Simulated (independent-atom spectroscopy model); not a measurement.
## X-ray reflectivity of Si₃N₄ / InP

Model calculation of the specular X-ray reflectivity by Parratt recursion with Névot-Croce roughness and Henke factors; no beam divergence or background; θ is the grazing angle of incidence, not 2θ. Photon energy 8047.8 eV; layers from the top.

```
layer  density (g/cm³)  thickness (nm)  roughness of its top (nm)
Si₃N₄             3.08            3.29                       0.35
  InP             4.81       substrate                       0.93
```

```
θ (°)  log₁₀ R
  0.1    -0.01
 0.15    -0.02
  0.2    -0.04
 0.25    -0.08
  0.3    -0.34
 0.35    -1.07
  0.4    -1.54
 0.45    -1.92
  0.5    -2.25
 0.55    -2.54
  0.6    -2.81
 0.65    -3.04
  0.7    -3.23
 0.75    -3.37
  0.8    -3.47
 0.85    -3.54
  0.9    -3.60
 0.95    -3.66
    1    -3.71
 1.05    -3.76
  1.1    -3.82
 1.15    -3.89
  1.2    -3.96
 1.25    -4.03
  1.3    -4.11
 1.35    -4.19
  1.4    -4.27
 1.45    -4.36
  1.5    -4.44
 1.55    -4.53
  1.6    -4.61
 1.65    -4.70
  1.7    -4.78
 1.75    -4.86
  1.8    -4.94
 1.85    -5.01
  1.9    -5.08
 1.95    -5.15
    2    -5.21
 2.05    -5.28
```

The reflectivity stays below one half from 0.3° on. Away from its ends the grid shows no minima deeper than 0.02 in log₁₀ R, and log₁₀ R is -5.3 at 2.05°.
